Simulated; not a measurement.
CaI2:
```yaml
crystal:
  lattice:
    - [4.43298, 0.00000, 0.00000]
    - [-2.21649, 3.83907, 0.00000]
    - [0.00000, 0.00000, 6.92264]
  atoms:
    - { symbol: Ca, position: [0.00000, 0.00000, 0.00000] }
    - { symbol: I, position: [0.33333, 0.66667, 0.25745] }
    - { symbol: I, position: [0.66667, 0.33333, 0.74255] }
```

x, y and z are the axes in which the lattice vectors are written.

**Question.** Give the high-frequency dielectric tensor and the Born effective charge tensors of the independent atoms from DFPT, PBE+D3(BJ) (plane waves, PAW).

**Answer.** 
ε∞:
```
3.98  0.00  0.00
0.00  3.98  0.00
0.00  0.00  3.71
```
Z* of atom 1 (Ca), rows: field, columns: displacement, in e:
```
2.44  0.00  0.00
0.00  2.44  0.00
0.00  0.00  1.61
```
Z* of atom 2 (I), rows: field, columns: displacement, in e:
```
-1.22   0.00   0.00
 0.00  -1.22   0.00
 0.00   0.00  -0.80
```

Static charges for comparison (Bader): Ca1 +1.46, I2 -0.73 e. Born charges measure polarisation by displacement and can exceed these by far.

Space group P-3m1 (CdI2 type). The first step of the workflow began from a Materials Project structure, measured or hypothetical; the Crystallography Open Database files this formula in space group No. 164, but the cells were not matched. Whether it is the stable phase at ambient conditions was not checked. The cell was relaxed with PBE+D3(BJ) under the symmetry of its start; its stability against distortions is not shown here. Spin–orbit coupling is left out wherever it is not named.

Potentials: the later of the program's two PAW sets.
